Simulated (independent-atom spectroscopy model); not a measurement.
Calculated for a thin film: kinematic factor at the mean atomic weight, Rutherford cross section in the laboratory frame with L'Ecuyer screening, area = atoms × cross section. Energy loss, isotope splitting and nuclear resonances are left out, resolution is ideal, and atoms about as light as the ion give no peak. Conditions: 2 MeV ⁴He ions, scattering angle 170°.

Q: Every element of the compound shows at least one peak. Which elements are present, and in what ratio?

| energy (keV) | relative intensity |
| --- | --- |
| 856 | 29.5 |
| 995 | 15.1 |
| 1672 | 100.0 |

In this model the signal per atom, relative to the largest, is 0.0492 for the peak at 856, 0.0756 for the peak at 995, 1.00 for the peak at 1672.

A: Na₂YF₆. Assignments: 856 F, 995 Na, 1672 Y. Intensity over signal per atom gives F 29.5/0.0492 ≈ 600, Na 15.1/0.0756 ≈ 200, Y 100.0/1.00 ≈ 100, in the ratio 6 : 2 : 1.
